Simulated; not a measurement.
MoSe2:
Space group P6₃/mmc (No. 194); a = b = 3.2484 Å, c = 12.7418 Å, α = β = 90.00°, γ = 120.00°

```json
[
 {"atom": "Mo", "site": "2c", "symmetry": "-6m2", "x": "0.3333", "y": "0.6667", "z": "0.2500"},
 {"atom": "Se", "site": "4f", "symmetry": "3m.", "x": "0.6667", "y": "0.3333", "z": "0.1199"}
]
```

This is the LDA-relaxed structure.

**Question.** All from LDA in a plane-wave PAW code, unless another level is named. Give the static dielectric constant ε0 (ions relaxed, cell fixed).

**Answer.** 17.3 (xx = yy), 8.96 (zz).

**Question.** Give the electronic dielectric constant ε∞ (DFPT).

**Answer.** 16.8 (xx = yy), 8.80 (zz).

Space group P6_3/mmc. Symmetry was held in the LDA relaxation; phonons on a q-mesh show no instability. The run is not spin-polarised. A crystal of weakly bound layers computed without a dispersion correction: the cell and the soft elastic constants depend strongly on that. Spin–orbit coupling is left out wherever it is not named.

Potentials: the later of the program's two PAW sets.
